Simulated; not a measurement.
A run. Input:

Input:
```yaml
crystal:
  lattice:
    - [-2.0524673252, 2.0524673252, 3.8429301435]
    - [2.0524673252, -2.0524673252, 3.8429301435]
    - [2.0524673252, 2.0524673252, -3.8429301435]
  atoms:
    - { symbol: Al, position: [0.0, 0.0, 0.0] }
    - { symbol: Al, position: [0.75, 0.25, 0.5] }
    - { symbol: B, position: [0.5, 0.5, 0.0] }
    - { symbol: B, position: [0.25, 0.75, 0.5] }
    - { symbol: N, position: [0.375, 0.4310228838, 0.5560228838] }
    - { symbol: N, position: [0.5689771162, 0.125, 0.9439771162] }
    - { symbol: N, position: [0.875, 0.8189771162, 0.4439771162] }
    - { symbol: N, position: [0.1810228838, 0.625, 0.0560228838] }
kpoints:
  mp_grid: { grid: [10, 10, 10] }
basis: { xc_grid: 2 }
hamiltonian:
  xc: pbe
  pseudopotentials: { kind: paw }
scf:
  occupations: { method: gaussian, width: 0.01 }
relax:
  f_tol: 0.01
  max_steps: 60
  cell: { stress_tol: 0.03 }
output: { eigenvalues: true }
```

Output (shortened):

```
Pseudopotential: Al, paw, valence charge 3
Pseudopotential: B, paw, valence charge 3
Pseudopotential: N, paw, valence charge 5
Functional definition: PBE
Crystal: 8 atoms, lattice volume = 64.755 Å³
Basis set: ecut = 420 eV, 1241 PW (Γ), exchange–correlation on 72×72×72 points (8 copies of the dense FFT grid, shifted against one another)
Bands: 24, of which v1, the nominal top of the filled ones, is band 16 counted from 1 (15 counted from 0)
Symmetry: 8 space group operations
Space group: I-42d (ITA 122), of the structure as read, at distance tolerance 4.0e-5 Å
k-points: 102 of 1000 (time reversal used)
SCF iter   1: F=—  HF=-2931.213589 eV  |F-HF|=—  |Δ(HF+E_count)|=         —  Δρ=3.53e-3  dr2=9.66e-3  ethr=1.77e-3  ⟨swp⟩=6.5  Hψ=12889  notcnv=0
preconditioner: auto → none
SCF iter   2: F=—  HF=-2931.211843 eV  |F-HF|=—  |Δ(HF+E_count)|=   1.75e-3  Δρ=1.53e-3  dr2=6.59e-4  ethr=3.02e-5  ⟨swp⟩=2.7  Hψ=5240  notcnv=0  defer=382
SCF iter   3: F=—  HF=-2931.211981 eV  |F-HF|=—  |Δ(HF+E_count)|=   1.37e-4  Δρ=6.90e-4  dr2=1.21e-4  ethr=2.06e-6  ⟨swp⟩=2.7  Hψ=3836  notcnv=0  defer=382
SCF iter   4: F=—  HF=-2931.212071 eV  |F-HF|=—  |Δ(HF+E_count)|=   8.99e-5  Δρ=3.47e-4  dr2=5.02e-5  ethr=3.79e-7  ⟨swp⟩=2.0  Hψ=3514  notcnv=0  defer=382
SCF iter   5: F=—  HF=-2931.212082 eV  |F-HF|=—  |Δ(HF+E_count)|=   1.11e-5  Δρ=6.65e-5  dr2=1.69e-6  ethr=1.57e-7  ⟨swp⟩=2.3  Hψ=3539  notcnv=0  defer=382
SCF iter   6: F=-2931.212083 eV  HF=-2931.212083 eV  |F-HF|=2.23e-8  |Δ(HF+E_count)|=   1.09e-6  Δρ=6.27e-6  dr2=1.17e-8  ethr=3.13e-10  ⟨swp⟩=8.1  Hψ=12413  notcnv=0
SCF 1 converged in 6 iterations: F = -2931.212083 eV  dr2 = 1.17e-8
relax step   1: F+E_penalty+E_count = -2931.21208276 eV  Δ(F+E_penalty+E_count) = +0.000e0 eV  max|allowed force component| = 6.116e-5 eV/Å  Δτ_max = 0.0000 Å  P = +0.000 GPa  Ω = 64.755 Å³  (6 SCF iters, dr2 threshold 1.00e-7 eV, accepted)
Crystal: 8 atoms, lattice volume = 64.755 Å³
iter 1 solved again at ethr=3.54e-8 eV; its pass at ethr=3.10e-3 eV (dr2=1.13e-5 eV) is discarded
SCF iter   1: F=—  HF=-2931.212073 eV  |F-HF|=—  |Δ(HF+E_count)|=         —  Δρ=6.29e-6  dr2=1.16e-8  ethr=3.54e-8  ⟨swp⟩=3.1  Hψ=20422  notcnv=0
preconditioner: auto → none
SCF iter   2: F=—  HF=-2931.212083 eV  |F-HF|=—  |Δ(HF+E_count)|=   9.85e-6  Δρ=3.29e-6  dr2=3.26e-9  ethr=3.63e-11  ⟨swp⟩=2.0  Hψ=4056  notcnv=0
SCF iter   3: F=—  HF=-2931.212083 eV  |F-HF|=—  |Δ(HF+E_count)|=   7.63e-9  Δρ=1.27e-6  dr2=8.50e-10  ethr=1.02e-11  ⟨swp⟩=2.0  Hψ=4080  notcnv=0
SCF iter   4: F=-2931.212083 eV  HF=-2931.212083 eV  |F-HF|=9.09e-13  |Δ(HF+E_count)|=  2.30e-10  Δρ=1.02e-7  dr2=3.15e-12  ethr=1.00e-12  ⟨swp⟩=4.0  Hψ=11436  notcnv=0
SCF 2 converged in 4 iterations: F = -2931.212083 eV  dr2 = 3.15e-12
relax step   2: F+E_penalty+E_count = -2931.21208276 eV  Δ(F+E_penalty+E_count) = -2.494e-9 eV  max|allowed force component| = 1.071e-4 eV/Å  Δτ_max = 0.0000 Å  P = +0.000 GPa  Ω = 64.755 Å³  stress off target by 5.04e-3 GPa  SCF on the basis re-selected at …
basis re-selected at this cell: Δ(F+E_penalty+E_count) = -2.494e-9 eV, ΔP =  0.000 GPa vs the last step
the relaxation is at rest under the 8 symmetry operations that the run kept from its start: a minimum is not shown …
SCF converged after 4 iterations
Stability not checked: this state was not tested for a lower state beside it, because too few of the mixer's solves of this state at the end of the SCF gave a …
Free energy (F): -2931.212083 eV
Harris-Foulkes:  -2931.212083 eV  (|F-HF|=9.09e-13)
Internal energy: -2931.212083 eV  (E = F + TS)
E sigma→0 (E₀):  -2931.212083 eV
Fermi energy:    10.323762 eV
--- Per-component energies (eV) ---
  E_band       = 80.652960
  E_kinetic    = 683.058749
  E_local      = -855.642172  (includes V_loc(G=0)·N_el)
  E_nonlocal   = 223.944082
  E_hartree    = 283.259447
  E_xc         = -389.004721
  E_vxc        = -446.330713  (∫ρ·V_xc dr)
  E_paw        = -1602.817411  (= ΣΔE_a)
  E_vpaw       = -90.896276  (= ΣTr[D̂ρ^β])
  E_aug_tail   = 0.000399  (compensation charges beyond the density's cutoff)
  E_ewald      = -1274.010456
  E_smearing   =  0.000000  (= −TS)
  E_closure    = 0.000000  (closes the sum)
  Σ components = -2931.212083   (vs F -2931.212083, Δ=0.00e0)
  [band-id]    e_kinetic+e_local+e_nonlocal+2·e_hartree+e_vxc+e_vpaw+e_augmentation_tail = 80.652963   (vs E_band 80.652960, Δ=2.99e-6)
--- Forces (eV/Å), atoms counted from 1 ---
  atom   1  Al     0.00000000     0.00000000     0.00000000
  atom   2  Al     0.00000000     0.00000000     0.00000000
  atom   3  B      0.00000000     0.00000000     0.00000000
  atom   4  B      0.00000000     0.00000000     0.00000000
  atom   5  N     -0.00010706     0.00000000     0.00000000
  atom   6  N      0.00000000     0.00010706     0.00000000
  atom   7  N      0.00010706     0.00000000     0.00000000
  atom   8  N      0.00000000    -0.00010706     0.00000000
  max |Σ_I F_I| component: 4.16e-17 eV/Å
--- Stress (GPa, compression-positive) ---
        0.002807       0.000000       0.000000
        0.000000       0.002807       0.000000
        0.000000       0.000000      -0.005038
  P = ⅓ Tr σ = 0.0002 GPa (0.002 kbar)
--- Band table (eV; the first three rows and the last of 102) ---
  k-point 0: bands = ["-8.5460", "-4.3806", "-4.3650", "-4.3650", "0.9073", "3.4142", "3.4898", "3.4951", "3.4951", "4.0592", "4.4690", "6.3628", "6.3628", "8.8007", "8.8007", "8.8778", "11.7698", "14.4645", "16.4539", "16.4539", "16.9245", "18.2147", "18.4537", "18.4537"]
  k-point 1: bands = ["-8.4303", "-4.5426", "-4.4730", "-4.3401", "0.9592", "2.5684", "3.1915", "3.7164", "4.1357", "4.4173", "4.8012", "6.2476", "6.5094", "8.2710", "8.6802", "8.7653", "12.2153", "14.7888", "16.2713", "16.5084", "17.6444", "18.1070", "18.4342", "18.8624"]
  k-point 2: bands = ["-8.0914", "-4.8564", "-4.7298", "-4.4038", "0.9873", "1.7895", "3.0692", "3.6955", "4.3847", "5.2987", "5.4617", "6.5824", "6.7183", "7.3179", "8.1555", "8.6463", "13.1754", "15.3870", "16.3152", "16.6921", "17.9795", "18.3263", "18.9147", "19.6259"]
  k-point 101: bands = ["-6.9499", "-6.9499", "-4.5460", "-4.5460", "1.8408", "1.8408", "4.9588", "4.9588", "4.9608", "4.9608", "6.0706", "6.0706", "6.5772", "6.5772", "7.8383", "7.8383", "12.8625", "12.8625", "15.2133", "15.2133", "17.1557", "17.1557", "19.4079", "19.4079"]
--- Relaxed structure (1 steps of the walk, 1 accepted, 1 SCFs on fresh bases) ---
  F+E_penalty+E_count = -2931.21208276 eV   max|allowed force component| = 1.071e-4 eV/Å   (the final SCF, on the basis selected at the relaxed cell)
  cell:  # Å, volume = 64.7553 Å³
    - [-2.0524673252, 2.0524673252, 3.8429301435]
    - [2.0524673252, -2.0524673252, 3.8429301435]
    - [2.0524673252, 2.0524673252, -3.8429301435]
  atoms:
    - { symbol: Al, position: [0.0, 0.0, 0.0] }
    - { symbol: Al, position: [0.7499999999999999, 0.25000000000000006, 0.49999999999999994] }
    - { symbol: B, position: [0.5, 0.5, 0.0] }
    - { symbol: B, position: [0.25000000000000006, 0.7499999999999999, 0.49999999999999994] }
    - { symbol: N, position: [0.3749999999999999, 0.4310228838, 0.5560228837999999] }
    - { symbol: N, position: [0.5689771162, 0.12499999999999992, 0.9439771162000001] }
    - { symbol: N, position: [0.8750000000000001, 0.8189771162000001, 0.4439771162] }
    - { symbol: N, position: [0.18102288379999998, 0.625, 0.05602288379999998] }
```

Cost: very roughly 30 core-seconds on shared cores.

The start of the workflow was typed in or built on a structure type; neither database checked (COD, Materials Project) lists it. Whether it is the stable phase at ambient conditions was not checked. The PBE relaxation kept the symmetry of its start; its stability against distortions is not shown here.

Potentials: the later of the program's two PAW sets.

The program is a plane-wave DFT code.
